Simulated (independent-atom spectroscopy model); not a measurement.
X-ray reflectivity of CeO₂ / SiC

Calculated: specular X-ray reflectivity by Parratt recursion with Névot-Croce roughness and Henke factors; no beam divergence or background; θ is the grazing angle of incidence, not 2θ. Photon energy 10000 eV; layers from the top.

| layer | density (g/cm³) | thickness (nm) | roughness of its top (nm) |
| --- | --- | --- | --- |
| CeO₂ | 6.75 | 1.66 | 0.32 |
| SiC | 3.21 | substrate | 0.51 |

(θ (°), log₁₀ R): (0.100, -0.03), (0.150, -0.04), (0.200, -0.09), (0.250, -0.98), (0.300, -1.38), (0.350, -1.65), (0.400, -1.85), (0.450, -2.02), (0.500, -2.17), (0.550, -2.30), (0.600, -2.42), (0.650, -2.54), (0.700, -2.65), (0.750, -2.75), (0.800, -2.85), (0.850, -2.95), (0.900, -3.05), (0.950, -3.15), (1.000, -3.25), (1.050, -3.35), (1.100, -3.45), (1.150, -3.55), (1.200, -3.65), (1.250, -3.76), (1.300, -3.86), (1.350, -3.96), (1.400, -4.07), (1.450, -4.17), (1.500, -4.28), (1.550, -4.39), (1.600, -4.50), (1.650, -4.60), (1.700, -4.71), (1.750, -4.81), (1.800, -4.92), (1.850, -5.01), (1.900, -5.11), (1.950, -5.20), (2.000, -5.28), (2.050, -5.36)

The reflectivity stays below one half from 0.25° on. Away from its ends the grid shows no minima deeper than 0.02 in log₁₀ R, and log₁₀ R is -5.4 at 2.05°.
